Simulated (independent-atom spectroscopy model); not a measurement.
Calculated thin-foil intensities (RBEB ionisation, xraylib yields and rates) for an ideal detector. Only a fixed set of main lines is modelled (Kα, Kβ; from Sc Lℓ, Lη, Lα, Lβ1-4,6,15, Lγ1-3; from Gd Mα and Mβ, which are rough), and Siegbahn partners within 80 eV are merged at their weighted mean. Lines under 0.5 % are left out. Conditions: 80 keV beam, spectrum up to 20 keV.

Problem. Which composition gives this spectrum?

```
energy (keV)  relative intensity
       0.678                 2.6
       0.693                0.68
       0.776                29.2
       0.791                 8.4
       0.866                 1.6
       0.957                 5.2
       0.984                 2.1
       1.098               100.0
       1.125                45.5
       1.193                 5.6
       4.993                0.77
       5.633                18.9
       6.196                 1.2
       6.206                 8.3
       6.317                 1.8
       6.587                 3.1
       6.925                29.3
       7.183                 1.4
       7.482                0.72
       7.649                 4.0
       9.243                73.5
      10.263                10.3
```

In this model the signal per atom, relative to the largest, is 0.878 for the peak at 6.925, 1.00 for the peak at 1.098, 0.850 for the peak at 5.633.

A. Sm₂GaCo₂
B. Sm₂Ga₂Co₁₅
C. SmGa₄Co
D. Sm₂Ga₉Co₃

Solution. D. Assignments: 0.678 Co Lℓ, 0.693 Co Lη, 0.776 Co Lα1,2, 0.791 Co Lβ1, 0.866 Co Lβ3,4, 0.957 Ga Lℓ, 0.984 Ga Lη, 1.098 Ga Lα1,2, 1.125 Ga Lβ1, 1.193 Ga Lβ3,4, 4.993 Sm Lℓ, 5.633 Sm Lα1,2, 6.196 Sm Lβ4, 6.206 Sm Lβ1, 6.317 Sm Lβ3, 6.587 Sm Lβ2,15, 6.925 Co Kα1,2, 7.183 Sm Lγ1, 7.482 Sm Lγ2,3, 7.649 Co Kβ1,3, 9.243 Ga Kα1,2, 10.263 Ga Kβ1,3. Intensity over signal per atom gives Co 29.3/0.878 ≈ 33, Ga 100.0/1.00 ≈ 100, Sm 18.9/0.850 ≈ 22, in the ratio 3 : 9 : 2.
